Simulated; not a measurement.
ScPt$_{3}$ (Cu3Au type), conventional cell a = b = c = 4.0058 Å, α = β = γ = 90.00°. The calculation uses the primitive cell of 4 atoms, to which meshes and values per cell refer.

Equation-of-state scan: isotropic scaling of the cell above, V₀ being its volume. Symmetry pins the atoms to their sites.

Computed with PBE (plane waves to 420 eV, PAW, scalar-relativistic). k mesh 12×12×12 (Γ-centred), Fermi-Dirac smearing 0.05 eV. The energy includes the smearing's −TS. ScPt3 is run without spin polarisation. ScPt3 was relaxed with its symmetry unable to fall. Spin-orbit coupling is left out, though Pt is heavy. ΔE is measured from the relaxed starting cell. The last digit holds for this mesh only.

```csv
V (Å³/atom),ΔE (meV/atom)
14.462,123.3
14.784,75.5
15.105,40.7
15.427,17.3
15.748,4.2
16.069,0.0
16.391,3.8
16.712,14.7
17.034,31.9
17.355,54.6
17.676,82.1
```

### Question
What is the fitted pressure derivative B₀′?

### Answer
5.1.

### Question
What bulk modulus B₀ follows from a third-order Birch-Murnaghan fit?

### Answer
199 GPa. Check by three points about V = 16.069 Å³/atom, step 0.643: d²E/dV² ≈ (17 − 2·0 + 15) meV / 0.643² = 0.0775 eV/Å⁶, and V·d²E/dV² × 160.2 = 199 GPa.

(Under strain, the slope of the energy per volume gives the stress and its curvature an elastic modulus.)
